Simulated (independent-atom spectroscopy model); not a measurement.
Model calculation of the refractive index n = 1 − δ + i β from Henke atomic scattering factors, independent atoms; the tables cover 30 eV to 30 keV.

The intended calculation: Ba₂GdMoO₆, density 6.557 g/cm³, photon energy 524.9 eV.

Q: This was typed. What does the program do?

```yaml
formula: Ba2GdMoO6
density: -6.557   # g/cm3
photon_energy: 524.9   # eV
```

A: It refuses the input: density must be positive. The density has a minus sign. The sound input gives δ = 1.934e-03 and β = 8.476e-04.
